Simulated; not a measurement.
ZrPbO$_{3}$:
```cif
data_O18Pb6Zr6
_chemical_formula_sum 'Pb6 Zr6 O18'
_space_group_name_H-M_alt 'R3c :H'
_space_group_IT_number 161
_space_group_name_Hall 'R 3 -2"c'
_cell_length_a 5.88325
_cell_length_b 5.88325
_cell_length_c 14.57979
_cell_angle_alpha 90.000
_cell_angle_beta 90.000
_cell_angle_gamma 120.000
loop_
_atom_site_label
_atom_site_type_symbol
_atom_site_symmetry_multiplicity
_atom_site_Wyckoff_symbol
_atom_site_fract_x
_atom_site_fract_y
_atom_site_fract_z
_atom_site_occupancy
Pb1 Pb 6 a 0.00000 0.00000 0.28919 1
Zr1 Zr 6 a 0.00000 0.00000 0.01541 1
O1 O 18 b 0.13873 0.34966 0.08189 1
```
(The calculation used a cell of 10 atoms; values per cell refer to that cell.)

Relaxed at zero pressure with r²SCAN (plane waves, PAW).

Q: The volume is lowered by 9 % and shape and atoms relax at that volume. What pressure results, and how do the axes share the change?

A: 13.1 GPa; a -2.2 %, b -2.2 %, c -4.9 %; the energy rises by 45 meV/atom.

Q: The gap sampled on the k-mesh is 3.54 eV before. And after?

A: 3.34 eV.

Q: Give the new structure.

A: 
Space group R3c, hexagonal axes (No. 161); a = b = 5.7540 Å, c = 13.8701 Å, α = β = 90.00°, γ = 120.00°

| atom | site | symmetry | x | y | z |
|---|---|---|---|---|---|
| Pb | 6a | 3. | 0.0000 | 0.0000 | 0.2758 |
| Zr | 6a | 3. | 0.0000 | 0.0000 | 0.0158 |
| O | 18b | 1 | 0.1095 | 0.3480 | 0.0862 |

The phase is kept; no other phase was compared at this pressure.

The start of the workflow was typed in or built on a structure type; neither database checked (COD, Materials Project) lists it. COD files the formula under space group No. 38, 55. Whether it is the stable phase at ambient conditions was not checked. The r²SCAN relaxation kept the symmetry of its start; its stability against distortions is not shown here. No spin polarisation was allowed. Spin–orbit coupling is left out wherever it is not named.

Potentials: the earlier of the program's two PAW sets. The files were generated under PBE; for other functionals the program regenerates the frozen cores, and for LDA and PBEsol the local potential too.
